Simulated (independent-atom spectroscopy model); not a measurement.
## Photoelectron survey of HoAu₄

Material: HoAu₄, density 17.142 g/cm³ (from a cell in the Crystallography Open Database). Simulated without chemical shifts from Dirac-Slater cross sections, dipole angular factors and TPP-2M paths; analyser transmission is flat. The TPP-2M gap parameter is set to 0, which shortens the paths if the solid is an insulator. At this photon energy non-dipole terms are ignored and TPP-2M is extrapolated. Listed are full shells bound by more than 14 eV, with kinetic energy above 150 eV and area above 1 % of the strongest (a doublet is listed only if both partners pass the cuts on binding and kinetic energy, and then whole if its stronger partner passes 1 %); Auger lines and the 2s levels of N, O and F are left out, and shallow levels are bands in real solids.

Conditions: photon energy 9251.7 eV, 90° between source and analyser.

```
binding energy (eV)  assignment  relative intensity
               57.2    Au 5p3/2                 5.2
               74.2    Au 5p1/2                 3.2
               83.9    Au 4f7/2                 1.5
               87.6    Au 4f5/2                 1.3
              107.2       Au 5s                 3.4
              160.0       Ho 4d                 2.7
              308.2    Ho 4p3/2                 3.9
              335.1    Au 4d5/2                17.0
              343.5    Ho 4p1/2                 2.3
              353.2    Au 4d3/2                13.4
              432.4       Ho 4s                 2.6
              546.3    Au 4p3/2                29.6
              642.7    Au 4p1/2                17.1
              762.1       Au 4s                15.7
             1351.0    Ho 3d5/2                 7.1
             1392.0    Ho 3d3/2                 5.4
             1741.0    Ho 3p3/2                15.9
             1923.0    Ho 3p1/2                 9.0
             2128.0       Ho 3s                 8.9
             2206.0    Au 3d5/2                69.6
             2291.0    Au 3d3/2                53.9
             2743.0    Au 3p3/2               100.0
             3148.0    Au 3p1/2                53.3
             3425.0       Au 3s                42.0
             8071.0    Ho 2p3/2                22.5
             8918.0    Ho 2p1/2                 5.4
```
